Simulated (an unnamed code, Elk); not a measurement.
# Core-level binding energy of Mg in MgZr2

```
Mg Zr
1.0
     1.61652    0.93330    7.77651
    -1.61652    0.93330    7.77651
     0.00000   -1.86660    7.77651
Mg Zr
1 2
Direct
  0.00000 0.00000 0.00000
  0.21943 0.21943 0.21943
  0.78057 0.78057 0.78057
```

The cell is Materials Project entry mp-1061732, used as a structure alone.

All numbers are PBEsol results (scalar-relativistic) from Elk 11.2.3 (with local patches), with a Γ-centred 9×9×9 k mesh, Fermi–Dirac smearing of 0.082 eV, R·Kmax = 7, lmax = 8, sphere radii Mg 2.34, Zr 2.77 bohr, no spin polarisation. Methods: all-electron APW+lo with Dirac cores.

Elk's basis wasn't converged run by run.

Part or all of an electron is taken from a core state of atom 1 (Mg) and put into the lowest empty bands, so the cell stays neutral. The hole repeats at 3.2 Å and is shared by both spins, which makes its energy higher than that of a spin-polarised hole, most of all for deep s shells.

```tsv
hole	ground-state level below the Fermi level (eV)	ΔE per electron (eV)	level below the new Fermi level (eV)	valence charge drawn into the sphere (e)
0.50 in 2p3/2	42.00	45.95	49.88	?
1.00 in 2p3/2	42.00	49.88	?	0.540
```

Problem. Give the missing entry: row "1.00 in 2p3/2", column "level below the new Fermi level (eV)".

Solution. 57.78.

Problem. Fill in "valence charge drawn into the sphere (e)" for the row "0.50 in 2p3/2".

Solution. 0.243.

Problem. Which two entries should agree by Slater's transition-state argument, and do they?

Solution. The level at half a hole and the energy of the whole hole: 49.88 against 49.88 eV, a difference of 0.00 eV. The whole hole costs 7.9 eV more than the depth of the ground-state level.

Problem. What does the unnamed code give on PAW files with a hole dataset, in the same cell and mesh (cutoff 420 eV, files made under PBE, valence without spin)?

Solution. 2s 82.05 eV, 1s 1297.46 eV, 2p 49.31 eV. For p, d and f shells these are weighted means of the spin–orbit lines, which lie above the line of higher j. The two programs treat the hole's spin and the core's relativity in different ways, so their absolute values needn't agree.

Problem. Replace the atom by Al (the equivalent core). How alike is the screening?

Solution. The sphere gains 0.648 e over the ground state, against 0.540 e of valence charge with the whole hole.

The d density of states in the atom's sphere (states/eV, from each run's Fermi level), which dipole absorption from the hole's shell reaches:

```tsv
E (eV)	ground state	whole hole	Z+1
-1.0	0.011	0.014	0.012
-0.5	0.013	0.014	0.012
0.0	0.012	0.026	0.022
0.5	0.022	0.036	0.030
1.0	0.022	0.041	0.034
1.5	0.025	0.055	0.050
2.0	0.048	0.029	0.028
2.5	0.030	0.029	0.024
3.0	0.020	0.028	0.027
3.5	0.010	0.035	0.032
4.0	0.024	0.054	0.043
4.5	0.036	0.049	0.039
5.0	0.035	0.049	0.038
5.5	0.040	0.055	0.043
6.0	0.065	0.084	0.069
6.5	0.055	0.088	0.077
7.0	0.076	0.101	0.092
7.5	0.074	0.108	0.100
8.0	0.077	0.107	0.099
8.5	0.068	0.110	0.104
9.0	0.058	0.120	0.112
9.5	0.072	0.124	0.111
```

Wall-clock times with 3 atoms in the input: unnamed code (2 runs), 7.5 to 11 s each. They ran on one thread of Intel Xeon Platinum 8581C (Emerald Rapids). The times give a sense of scale. The hosts were shared with other jobs. The unnamed code was a development build.
